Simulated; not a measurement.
Here is the system:

NaI:
Space group Fm-3m (No. 225); a = b = c = 6.5280 Å, α = β = γ = 90.00°

```json
[
 {"atom": "Na", "site": "4a", "symmetry": "m-3m", "x": "0.0000", "y": "0.0000", "z": "0.0000"},
 {"atom": "I", "site": "4b", "symmetry": "m-3m", "x": "0.5000", "y": "0.5000", "z": "0.5000"}
]
```
(The calculation used a cell of 2 atoms; values per cell refer to that cell.)

This is the PBE-relaxed structure.

Question: All from plane-wave PAW PBE, unless another level is named. Predict the electronic dielectric constant ε∞ (DFPT).

Answer: 3.33.

Question: Next, the Bader charges?

Answer: Na +0.86, I -0.86 e.

The cell was relaxed with PBE under the symmetry of its start; phonons on a q-mesh show no instability. Scalar-relativistic: spin–orbit coupling is off unless named, which matters more the heavier the elements.

Potentials: the later of the program's two PAW sets.
